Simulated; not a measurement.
NiRh (R-3m), DFT, PBEsol, all-electron PAW with datasets made for the crystal, scalar-relativistic.

Command: `dft run input.yaml --threads 2 --pin off --max-ram 5120MiB --backend cpu --events-out ev --progress --plain --runs-dir out`

```yaml
crystal:
  lattice:
    - [1.31412834, 0.7587123509, 4.1117064147]
    - [-1.31412834, 0.7587123509, 4.1117064147]
    - [0.0, -1.5174247017, 4.1117064147]
  atoms:
    - { symbol: Ni, position: [0.0, 0.0, 0.0], spin: 0.7, spin_axis: [1.0, 0.0, 0.0] }
    - { symbol: Rh, position: [0.5, 0.5, 0.5], spin: 0.3, spin_axis: [1.0, 0.0, 0.0] }
magnetization:
  noncollinear: true
  spin_spiral: { q: [0.1666666667, 0.0, 0.1666666667] }
kpoints:
  mp_grid: { grid: [12, 12, 12] }
scf:
  occupations: { method: fermi_dirac, width: 0.05 }
  lower_state_search: "off"
hamiltonian:
  xc: pbesol
  pseudopotentials: { kind: all_electron, datasets: crystal }
output:
  eigenvalues: false
```

Output:

```
Error: hamiltonian.pseudopotentials.datasets: crystal, beside a feature not held to (magnetization.noncollinear: true (seeded moments / magnetic spinor_matrix: blocks outside magnetic_configurations: / constraints / a magnetic field); magnetization.noncollinear: true (starting moments on no common axis / none beside spinor_matrix: blocks / a magnetic field across the moments / constraints lacking a seeded axis / a spin spiral); magnetization.spin_spiral) — the datasets of this kind: all_electron run are made for its crystal, and no such run has been held to what stands beside, or a reason given rules it out; change each as told or leave it out, or set another kind (and leave the keys of all_electron out)
```

Problem. What is wrong with this input?

Solution. Datasets made for the crystal don't serve non-collinear moments.

Timing: the run behind this (2 atoms in its input) lasted 0.43 s of wall time on 2 threads of Intel Xeon Platinum 8488C (Sapphire Rapids), with a peak memory of 0.2 GiB. The host was shared with other jobs. The program was a development build.
